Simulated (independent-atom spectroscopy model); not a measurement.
**X-ray reflectivity of AlN / InP / Hf / Sc / Si**

Calculated: specular X-ray reflectivity by Parratt recursion with Névot-Croce roughness and Henke factors; no beam divergence or background; θ is the grazing angle of incidence, not 2θ. Photon energy 8047.8 eV; layers from the top.

| layer | density (g/cm³) | thickness (nm) | roughness of its top (nm) |
| --- | --- | --- | --- |
| AlN | 3.1 | 4.36 | 0.86 |
| InP | 4.73 | 2.11 | 0.7 |
| Hf | 11.72 | 2.3 | 0.43 |
| Sc | 2.87 | 3.83 | 0.24 |
| Si | 2.33 | substrate | 0.69 |

```csv
θ (°),log₁₀ R
0.1,-0.01
0.15,-0.02
0.2,-0.03
0.25,-0.14
0.3,-0.29
0.35,-0.51
0.4,-0.80
0.45,-1.16
0.5,-1.51
0.55,-1.74
0.6,-1.80
0.65,-1.82
0.7,-1.84
0.75,-1.90
0.8,-2.01
0.85,-2.14
0.9,-2.31
0.95,-2.50
1,-2.68
1.05,-2.81
1.1,-2.88
1.15,-2.91
1.2,-2.94
1.25,-2.99
1.3,-3.07
1.35,-3.18
1.4,-3.32
1.45,-3.49
1.5,-3.66
1.55,-3.83
1.6,-3.99
1.65,-4.12
1.7,-4.25
1.75,-4.37
1.8,-4.52
1.85,-4.68
1.9,-4.85
1.95,-5.00
2,-5.06
2.05,-5.03
2.1,-4.95
2.15,-4.88
2.2,-4.83
2.25,-4.80
2.3,-4.78
2.35,-4.77
2.4,-4.78
2.45,-4.79
2.5,-4.80
2.55,-4.82
2.6,-4.84
2.65,-4.87
2.7,-4.90
2.75,-4.94
2.8,-4.98
2.85,-5.03
2.9,-5.08
2.95,-5.13
3,-5.19
3.05,-5.25
```

The reflectivity stays below one half from 0.35° on. Away from its ends the grid shows 1 minimum deeper than 0.02 in log₁₀ R, and log₁₀ R is -5.2 at 3.05°.
